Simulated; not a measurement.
**SnH as a free-standing sheet: computed properties**

SnH:
```
SnH
1.0
    4.64775     0.00000     0.00000
   -2.32387     4.02507     0.00000
    0.00000     0.00000    35.00000
Sn H
2 2
Cartesian
  0.00000   2.68338  17.08542
  2.32387   1.34169  17.91458
  0.00000   2.68338  15.36400
  2.32387   1.34169  19.63600
```
Free-standing layer in the xy plane with vacuum along z and no interaction between images.

Method: r²SCAN+D4 in a plane-wave PAW code. Lattice and atoms are relaxed at this level; other levels are named.

**Structure**

- In-plane lattice: a = 4.648 Å
- Distance between the outermost nuclei: 4.27 Å

**Electronic structure**

* **Band gap**: 0.85 eV (direct)
* **Valence-band maximum**: at Γ
* **Conduction-band minimum**: at Γ
* **Ionisation potential (Kohn–Sham)**: 5.08 eV
* **Electron affinity (Kohn–Sham)**: 4.23 eV
* **Electron effective mass, in the valley at Γ**: 0.044 mₑ
* **Hole effective mass, in the valley at Γ**: band 1: 0.45 mₑ; band 2: 0.043 mₑ
* **Electron effective mass with spin–orbit coupling, in the valley at Γ**: 0.041 mₑ
* **Hole effective mass with spin–orbit coupling, in the valley at Γ**: 0.059 mₑ
* **Gap with spin–orbit coupling**: 0.64 eV
* **HSE06 gap on the r²SCAN+D4 cell**: 1.17 eV
* **HSE06 ionisation potential**: 5.26 eV

**Charges**

Bader charges: Sn +0.33, H -0.33 e

Space group P-3m1 (capped honeycomb (chair)-type). The layer was typed in or built on a layer type; whether it exists free-standing was not checked. Symmetry was held in the r²SCAN+D4 relaxation; whether a distortion lowers the energy is not shown. Spin–orbit coupling is left out wherever it is not named.

Potentials: the later of the program's two PAW sets.
